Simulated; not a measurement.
Monolayer Sc₂F₂N (M2XT2 MXene (fcc sites)-type, P-3m1 in the vacuum cell, 5 atoms) under equal strain ε along x and y, atoms relaxed, plane-wave PAW PBE. Strained cells keep size and symmetry, so buckling is not allowed; words on stability below refer to the unstrained layer.

```tsv
ε (%)	tension xx (N/m)
-4	-9.72
-2	-4.50
0	0.00
2	?
4	7.14
```

Question: Fit the shown tensions and predict the withheld one.

Answer: A parabola gives σ = 0.02 + 210.6ε + (-815)ε² N/m, whose slope estimates C11 + C12. At ε = 0.02 that is 3.91 N/m. The run itself gave 3.85 N/m.

The layer was typed in or built on a layer type; whether it exists free-standing was not checked. The PBE relaxation kept the symmetry of its start; whether a distortion lowers the energy is not shown. The workflow began spin-polarised and lost its moments.

Potentials: the later of the program's two PAW sets.
